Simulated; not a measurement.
Nb (bcc (W type), Im-3m) at seven volumes, PBEsol (plane waves, PAW), scaled uniformly. One row is withheld.

```
V (Å³/atom)  P (GPa)
-----------  -------
15.910         20.44
16.434         12.59
16.959          5.82
17.484          0.00
18.008             ?
18.533         -9.43
19.057        -13.23
```

Task: Fit the shown pressures and predict the withheld one.

Result: P = (3/2)B₀(x^(7/2) − x^(5/2))[1 + (3/4)(B′ − 4)(x − 1)] with x = (V₀/V)^(2/3). Least squares on the six rows gives V₀ = 17.483 Å³/atom, B₀ = 181 GPa, B′ = 3.84. At V = 18.008, x = 0.9805 and P = -5.06 GPa. The run itself gave -5.05 GPa.

The cell was relaxed with PBEsol under the symmetry of its start. The run is not spin-polarised.

Potentials: the earlier of the program's two PAW sets. The files were generated under PBE; for other functionals the program regenerates the frozen cores, and for LDA and PBEsol the local potential too.
